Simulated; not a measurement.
Input:

Input:
```yaml
crystal:
  lattice:
    - [3.090042067, 0.0, 0.0]
    - [-1.5450210335, 2.6760549287, 0.0]
    - [0.0, 0.0, 17.8058818743]
  atoms:
    - { symbol: Ti, position: [0.6666666667, 0.3333333333, 0.8671963181] }
    - { symbol: Ti, position: [0.3333333333, 0.6666666667, 0.1328036819] }
    - { symbol: Ti, position: [0.3333333333, 0.6666666667, 0.3671963181] }
    - { symbol: Ti, position: [0.6666666667, 0.3333333333, 0.6328036819] }
    - { symbol: Ti, position: [0.0, 0.0, 0.0] }
    - { symbol: Ti, position: [0.0, 0.0, 0.5] }
    - { symbol: Ge, position: [0.0, 0.0, 0.75] }
    - { symbol: Ge, position: [0.0, 0.0, 0.25] }
    - { symbol: C, position: [0.6666666667, 0.3333333333, 0.4280140584] }
    - { symbol: C, position: [0.3333333333, 0.6666666667, 0.5719859416] }
    - { symbol: C, position: [0.3333333333, 0.6666666667, 0.9280140584] }
    - { symbol: C, position: [0.6666666667, 0.3333333333, 0.0719859416] }
kpoints:
  mp_grid: { grid: [15, 15, 3] }
hamiltonian:
  xc: r2scan
  pseudopotentials: { kind: paw }
scf:
  occupations: { method: gaussian, width: 0.05 }
relax:
  f_tol: 0.01
  max_steps: 60
  cell: { stress_tol: 0.015 }
output: { eigenvalues: true }
```

Output (shortened):

```
Pseudopotential: Ti, paw, valence charge 12
Pseudopotential: Ge, paw, valence charge 14
Pseudopotential: C, paw, valence charge 4
Functional definition: r2SCAN
Crystal: 12 atoms, lattice volume = 147.239 Å³
Basis set: ecut = 500 eV, 3761 PW (Γ), exchange–correlation on 96×96×540 points (64 copies of the dense FFT grid, shifted against one another)
Bands: 70, of which v1, the nominal top of the filled ones, is band 58 counted from 1 (57 counted from 0)
Symmetry: 24 space group operations
Space group: P63/mmc (ITA 194), of the structure as read, at distance tolerance 5.3e-5 Å
k-points: 54 of 675
SCF 1 converged in 9 iterations: F = -24650.226789 eV  dr2 = 4.52e-8
relax step   1: F+E_penalty+E_count = -24650.22678854 eV  Δ(F+E_penalty+E_count) = +0.000e0 eV  max|allowed force component| = 2.951e-2 eV/Å  Δτ_max = 0.0000 Å  P = -0.009 GPa  Ω = 147.239 Å³  (9 SCF iters, dr2 threshold 1.00e-7 eV, accepted)
Crystal: 12 atoms, lattice volume = 147.118 Å³
SCF 2 converged in 7 iterations: F = -24650.226957 eV  dr2 = 2.11e-8
relax step   2: F+E_penalty+E_count = -24650.22695732 eV  Δ(F+E_penalty+E_count) = -1.688e-4 eV  max|allowed force component| = 9.718e-3 eV/Å  Δτ_max = 0.0030 Å  P = +0.071 GPa  Ω = 147.118 Å³  energy of the carried Pulay correction = +6.274e-5 eV  (7 SCF …
Crystal: 12 atoms, lattice volume = 147.194 Å³
SCF 3 converged in 6 iterations: F = -24650.226952 eV  dr2 = 9.98e-9
relax step   3: F+E_penalty+E_count = -24650.22695240 eV  Δ(F+E_penalty+E_count) = +4.921e-6 eV  max|allowed force component| = 6.900e-4 eV/Å  Δτ_max = 0.0009 Å  P = -0.013 GPa  Ω = 147.194 Å³  energy of the carried Pulay correction = +2.340e-5 eV  (6 SCF …
Crystal: 12 atoms, lattice volume = 147.185 Å³
SCF 4 converged in 6 iterations: F = -24650.226958 eV  dr2 = 5.07e-10
relax step   4: F+E_penalty+E_count = -24650.22695849 eV  Δ(F+E_penalty+E_count) = -6.091e-6 eV  max|allowed force component| = 3.936e-4 eV/Å  Δτ_max = 0.0000 Å  P = -0.003 GPa  Ω = 147.185 Å³  energy of the carried Pulay correction = +2.781e-5 eV  (6 SCF …
Crystal: 12 atoms, lattice volume = 147.183 Å³
SCF 5 converged in 5 iterations: F = -24650.226960 eV  dr2 = 2.20e-10
relax step   5: F+E_penalty+E_count = -24650.22696024 eV  Δ(F+E_penalty+E_count) = -1.752e-6 eV  max|allowed force component| = 4.140e-5 eV/Å  Δτ_max = 0.0000 Å  P = +0.000 GPa  Ω = 147.183 Å³  energy of the carried Pulay correction = +2.896e-5 eV  (5 SCF …
Crystal: 12 atoms, lattice volume = 147.183 Å³
SCF 6 converged in 6 iterations: F = -24650.226925 eV  dr2 = 3.68e-12
relax step   6: F+E_penalty+E_count = -24650.22692461 eV  Δ(F+E_penalty+E_count) = +3.562e-5 eV  max|allowed force component| = 5.352e-5 eV/Å  Δτ_max = 0.0000 Å  P = +0.000 GPa  Ω = 147.183 Å³  stress off target by 4.67e-4 GPa  SCF on the basis re-selected at …
SCF converged after 6 iterations
Stability not checked: this state was not tested for a lower state beside it, because too few of the mixer's solves of this state at the end of the SCF gave a …
Free energy (F): -24650.226925 eV
Harris-Foulkes:  -24650.226925 eV  (|F-HF|=3.64e-12)
Internal energy: -24650.222104 eV  (E = F + TS)
E sigma→0 (E₀):  -24650.224514 eV
Entropy (-TS):   -0.004821 eV (-0.402 meV/atom)
Fermi energy:    14.509012 eV
--- Per-component energies (eV) ---
  E_band       = -1014.541398
  E_kinetic    = 2225.695065
  E_local      = -8805.861798  (includes V_loc(G=0)·N_el)
  E_nonlocal   = 976.648193
  E_hartree    = 3735.032578
  E_xc         = -897.212793
  E_vxc        = -1210.498413  (∫ρ·V_xc dr)
  E_paw        = -10804.765794  (= ΣΔE_a)
  E_vpaw       = -1746.932604  (= ΣTr[D̂ρ^β])
  E_aug_tail   = 0.000595  (compensation charges beyond the density's cutoff)
  E_vtau       = 76.342430  (kinetic-family band-sum trace: ∫τ·v_τ [+ j·A + Jᵃ·Aᵃ] dr)
  E_ewald      = -11075.966780
  E_core_change = -3.791369  (= ΣΔE_core)
  E_smearing   = -0.004821  (= −TS)
  E_closure    =  0.000000  (closes the sum)
  Σ components = -24650.226925   (vs F -24650.226925, Δ=0.00e0)
--- Forces (eV/Å), atoms counted from 1 ---
  atom   1  Ti     0.00000000     0.00000000    -0.00005352
  atom   2  Ti     0.00000000     0.00000000     0.00005352
  atom   3  Ti     0.00000000     0.00000000    -0.00005352
  atom   4  Ti     0.00000000     0.00000000     0.00005352
  atom   5  Ti     0.00000000     0.00000000     0.00000000
  atom   6  Ti     0.00000000     0.00000000     0.00000000
  atom   7  Ge     0.00000000     0.00000000     0.00000000
  atom   8  Ge     0.00000000     0.00000000     0.00000000
  atom   9  C      0.00000000     0.00000000     0.00003501
  atom  10  C      0.00000000     0.00000000    -0.00003501
  atom  11  C      0.00000000     0.00000000     0.00003501
  atom  12  C      0.00000000     0.00000000    -0.00003501
  max |Σ_I F_I| component: 1.39e-16 eV/Å
--- Stress (GPa, compression-positive) ---
       -0.000221       0.000000       0.000000
        0.000000      -0.000221       0.000000
        0.000000       0.000000       0.000467
  P = ⅓ Tr σ = 0.0000 GPa (0.000 kbar)
--- Band table (eV; the first three rows and the last of 54) ---
  k-point 0: bands = ["-44.8701", "-44.8699", "-44.8530", "-44.8527", "-44.7648", "-44.7647", "-20.3382", "-20.3329", "-20.1522", "-20.1428", "-19.9074", "-19.9074", "-19.9073", "-19.9073", "-19.9001", "-19.9001", "-19.8999", "-19.8999", "-19.8722", …
  k-point 1: bands = ["-44.8701", "-44.8699", "-44.8529", "-44.8528", "-44.7648", "-44.7647", "-20.3370", "-20.3343", "-20.1498", "-20.1451", "-19.9074", "-19.9074", "-19.9073", "-19.9073", "-19.9001", "-19.9001", "-19.9000", "-19.9000", "-19.8711", …
  k-point 2: bands = ["-44.8676", "-44.8674", "-44.8511", "-44.8508", "-44.7634", "-44.7634", "-20.3322", "-20.3271", "-20.1519", "-20.1429", "-19.9252", "-19.9245", "-19.9205", "-19.9198", "-19.9124", "-19.9122", "-19.9036", "-19.9034", "-19.8659", …
  k-point 53: bands = ["-44.8025", "-44.8025", "-44.8024", "-44.8024", "-44.7322", "-44.7322", "-20.2122", "-20.2115", "-20.2099", "-20.2099", "-20.2091", "-20.2091", "-20.1274", "-20.1265", "-20.1254", "-20.1254", "-20.1233", "-20.1233", "-19.9550", …
--- Relaxed structure (5 steps of the walk, 5 accepted, 1 SCFs on fresh bases) ---
  F+E_penalty+E_count = -24650.22692461 eV   max|allowed force component| = 5.352e-5 eV/Å   (the final SCF, on the basis selected at the relaxed cell)
  cell:  # Å, volume = 147.1830 Å³
    - [3.090321958511488, 0.0, 0.0]
    - [-1.545160979255744, 2.676297321943829, 0.0]
    - [0.0, -1.551243510837378e-19, 17.795885627526022]
  atoms:
    - { symbol: Ti, position: [0.6666666666666666, 0.3333333333333333, 0.8670746658408095] }
    - { symbol: Ti, position: [0.3333333333333333, 0.6666666666666666, 0.13292533415919047] }
    - { symbol: Ti, position: [0.3333333333333333, 0.6666666666666666, 0.36707466584080944] }
    - { symbol: Ti, position: [0.6666666666666666, 0.3333333333333333, 0.6329253341591904] }
    - { symbol: Ti, position: [0.0, 0.0, 0.0] }
    - { symbol: Ti, position: [0.0, 0.0, 0.49999999999999994] }
    - { symbol: Ge, position: [0.0, 0.0, 0.75] }
    - { symbol: Ge, position: [0.0, 0.0, 0.24999999999999997] }
    - { symbol: C, position: [0.6666666666666666, 0.3333333333333333, 0.4279936369923609] }
    - { symbol: C, position: [0.3333333333333333, 0.6666666666666666, 0.572006363007639] }
    - { symbol: C, position: [0.3333333333333333, 0.6666666666666666, 0.9279936369923608] }
    - { symbol: C, position: [0.6666666666666666, 0.3333333333333333, 0.07200636300763902] }
```

Cost: very roughly 4 core-minutes on shared cores.

Space group P6_3/mmc. The first step of the workflow began from a Materials Project structure, measured or hypothetical; the Crystallography Open Database copy checked does not list it. Its standing as an ambient phase is unchecked. Symmetry was held in the r²SCAN relaxation; its stability against distortions is not shown here. The run is not spin-polarised. Spin–orbit coupling is left out wherever it is not named.

Potentials: the later of the program's two PAW sets.

The program is a plane-wave DFT code.
